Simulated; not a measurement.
**ThSb (CsCl-type structure)**

The computed numbers are results of PBEsol, scalar-relativistic (no spin polarisation) in a plane-wave PAW code at 420 eV, 8×8×8 k-mesh, Gaussian smearing of 0.05 eV. The datasets are the program's generated set soft_2.

```
CELL_PARAMETERS angstrom
3.80888 0.00000 0.00000
0.00000 3.80888 0.00000
0.00000 0.00000 3.80888
ATOMIC_POSITIONS crystal
Th 0.00000 0.00000 0.00000
Sb 0.50000 0.50000 0.50000
```

This is a trial structure; measured cells of the compound in the Crystallography Open Database are in space group Fm-3m (rock salt).

Cell and atoms are those of this level's equilibrium.

The cell has space group Pm-3m (read at 0.01 Å). In it the stress is -0.04, -0.04, -0.04, 0.00, 0.00, 0.00 GPa and the largest force component 0.000 eV/Å. Each change below starts from this cell, without further relaxation. Stress is in GPa, positive in compression, in the order xx, yy, zz, yz, xz, xy; energies are counted from the cell above and are free energies with the smearing's entropy, which match forces and stress in a metal.

Task: What happens when atom 1 (Th) is moved by 0.20 Å along x?

Result: The energy changes by 89.0 meV per cell, and the force on it along the shift is -0.875 eV/Å (−F/u = 4.37 eV/Å²). Stress: 0.09, 1.44, 1.44, 0.00, 0.00, 0.00.
```tsv
atom	Fx (eV/Å)	Fy	Fz
Th1	-0.875	0.000	0.000
Sb2	0.875	0.000	0.000
```
In a harmonic crystal the energy would rise by −½F·u = ½ × 4.37 × 0.20² eV = 87.5 meV, which matches.

Task: What stress follows from an engineering strain of 1 % in xy, atoms carried along?

Result: -0.04, -0.04, -0.02, 0.00, 0.00, -0.48 GPa; the energy changes by 0.8 meV per cell.
The change of the stress over the strain gives a clamped-atom stiffness of about 48 GPa for this component.

No spin–orbit coupling, a notable omission for heavy elements. The cell is a metal with an odd number of electrons, and spin polarisation wasn't tried.

Timing: 3 timed runs behind this (PBEsol single point; inputs of 2 atoms) took 2 to 2.6 s of wall time each, on 4 threads (processor not recorded). The program was a development build.
